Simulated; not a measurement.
**How far is this SnP4 from the hull?**

Computed with DFT PBE, scalar-relativistic, plane waves, PAW. Settings: cutoff 420 eV, Γ-centred meshes spaced at most about 0.3 Å⁻¹, and about 0.25 Å⁻¹ or finer for metals (2π included), Gaussian smearing. No spin polarisation.

The zero of energy is the elements' standard structures at the same level; no fitted shifts are applied. The references include grey tin and black phosphorus.

All energies are static (0 K, no zero-point motion). Weakly bound directions are ill-defined at this level, which has no dispersion term (SnP4 P4mm). The reference form of P is held partly by dispersion forces, which this level lacks.

The competitors are the elements and 3 reference phases of this chemical system (from databases or known types: Sn4P3, SnP, SnP3), relaxed at the same level; other known phases may be missing.

The candidate was reached from: random cell.

```cif
data_structure
_symmetry_space_group_name_H-M 'P 1'
_symmetry_Int_Tables_number 1
_cell_length_a 3.3184
_cell_length_b 3.3184
_cell_length_c 9.2431
_cell_angle_alpha 90.000
_cell_angle_beta 90.000
_cell_angle_gamma 90.000
_cell_volume 101.79
loop_
_atom_site_label
_atom_site_type_symbol
_atom_site_fract_x
_atom_site_fract_y
_atom_site_fract_z
_atom_site_occupancy
Sn1 Sn 0.50000 0.50000 0.87009 1
P1 P 0.50000 0.50000 0.17773 1
P2 P 0.50000 0.00000 0.57804 1
P3 P 0.00000 0.50000 0.57804 1
P4 P 0.00000 0.00000 0.13579 1
```

The lowest competing mixture at this composition:

| phase | space group | source | share of atoms | ΔE_f (eV/atom) |
| --- | --- | --- | --- | --- |
| P | - | element | 0.2000 | -0.0005 |
| SnP3 | R-3m (No. 166) | Materials Project | 0.8000 | -0.040 |

The lowest database cell of P (-0.0005) lies slightly below the reference, hence the non-zero entry.

Q: What are the hull's energy here, the candidate's formation energy and its margin?

A: The hull lies at -0.032 eV/atom, the weighted sum of the last column. The candidate has 0.311 eV/atom, which is 0.34 eV/atom above it. The candidate matches no cell in the subsets of the Crystallography Open Database and the Materials Project at hand. A phase this far over the hull is unlikely to be made. It holds P–P nets (shortest 2.35 Å).
